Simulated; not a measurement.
Starting cell, TaS$_{2}$ (CdI2 type):

```
TaS2
1.0
    3.32882     0.00000     0.00000
   -1.66441     2.88285     0.00000
    0.00000     0.00000     5.78549
Ta S
1 2
Direct
  0.00000   0.00000   0.00000
  0.33333   0.66667   0.26700
  0.66667   0.33333   0.73300
```

In each cell atom 3 (S, nearest neighbour Ta at 2.466 Å; its periodic images, 3.3 Å or more away, move with it) moves by s·(-0.675, -0.390, 0.626) (towards the nearest neighbour), the rest being held.

These are PBE-D3(BJ) (plane waves to 420 eV, PAW, scalar-relativistic) values and carry that method's errors. k mesh 13×13×7 (Γ-centred), Fermi-Dirac smearing 0.05 eV. E stands for the smeared free energy. With partly filled bands, energies and forces of such displacements shift with the k mesh and the smearing. Spin-orbit coupling is left out, though Ta is heavy. TaS2 is run without spin polarisation. TaS2 was relaxed with its symmetry unable to fall. The zero of ΔE is the undisplaced structure.

Successive frames, forces in eV/Å:

```json
[
 {"frame": "s = -0.150 Å", "ΔE (meV/cell)": "92", "F on Ta1": "(0.284, 0.164, -0.959)", "F on S2": "(0.169, 0.098, -0.207)", "F on S3": "(-0.454, -0.262, 1.166)"},
 {"frame": "s = -0.100 Å", "ΔE (meV/cell)": "43", "F on Ta1": "(0.221, 0.128, -0.678)", "F on S2": "(0.120, 0.069, -0.136)", "F on S3": "(-0.340, -0.197, 0.813)"},
 {"frame": "s = -0.050 Å", "ΔE (meV/cell)": "11", "F on Ta1": "(0.129, 0.074, -0.359)", "F on S2": "(0.063, 0.036, -0.065)", "F on S3": "(-0.192, -0.111, 0.424)"},
 {"frame": "s = 0.000 Å", "ΔE (meV/cell)": "0", "F on Ta1": "(0.000, 0.000, 0.000)", "F on S2": "(0.000, 0.000, 0.005)", "F on S3": "(0.000, 0.000, -0.005)"}
]
```

Q: What are the energy and the forces in the next frame, s = 0.050 Å?

A: ΔE (meV/cell) = 13.

```json
[
 {"atom": "Ta1", "Fx": "-0.177", "Fy": "-0.102", "Fz": "0.405"},
 {"atom": "S2", "Fx": "-0.069", "Fy": "-0.040", "Fz": "0.075"},
 {"atom": "S3", "Fx": "0.246", "Fy": "0.142", "Fz": "-0.481"}
]
```

(A displaced cell: forces are minus the slopes of the energy, force constants its curvatures, and phonons follow from these.)
